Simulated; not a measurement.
C:
```cif
data_C30
_chemical_formula_sum 'C30'
_space_group_name_H-M_alt 'R-3m :H'
_space_group_IT_number 166
_space_group_name_Hall '-R 3 2"'
_cell_length_a 2.50685
_cell_length_b 2.50685
_cell_length_c 30.94974
_cell_angle_alpha 90.000
_cell_angle_beta 90.000
_cell_angle_gamma 120.000
loop_
_atom_site_label
_atom_site_type_symbol
_atom_site_symmetry_multiplicity
_atom_site_Wyckoff_symbol
_atom_site_fract_x
_atom_site_fract_y
_atom_site_fract_z
_atom_site_occupancy
C1 C 6 c 0.00000 0.00000 0.42532 1
C2 C 6 c 0.00000 0.00000 0.15837 1
C3 C 6 c 0.00000 0.00000 0.10869 1
C4 C 6 c 0.00000 0.00000 0.02482 1
C5 C 6 c 0.00000 0.00000 0.37486 1
```
(The calculation used a cell of 10 atoms; values per cell refer to that cell.)

Relaxed with PBEsol.

### Question
Decompose the optical modes at the zone centre into irreducible representations, and say which are infrared and Raman allowed.

### Answer
Point group -3m: Γ_opt = 5A1g + 4A2u + 5Eg + 4Eu. Infrared: A2u, Eu. Raman: A1g, Eg.

### Question
Assign frequencies (DFPT, the unnamed program at the PBEsol level (PAW)).

### Answer
Eu 333, Eg 344, Eg 511, Eu 517, A1g 576, A2u 582, A2u 984, A1g 985, Eu 1215, Eg 1220, A1g 1266, Eg 1267, A2u 1268, Eu 1271, A2u 1298, A1g 1299, Eg 1308, A1g 1318 cm⁻¹.

The first step of the workflow began from a Materials Project structure, measured or hypothetical; the Crystallography Open Database files this formula in space group No. 166, but the cells were not matched. It is not the phase usual at ambient conditions (space group No. 194, 227). The cell was relaxed with PBEsol under the symmetry of its start; of distortions, only those at the zone centre were tested.

Potentials: the later of the program's two PAW sets.
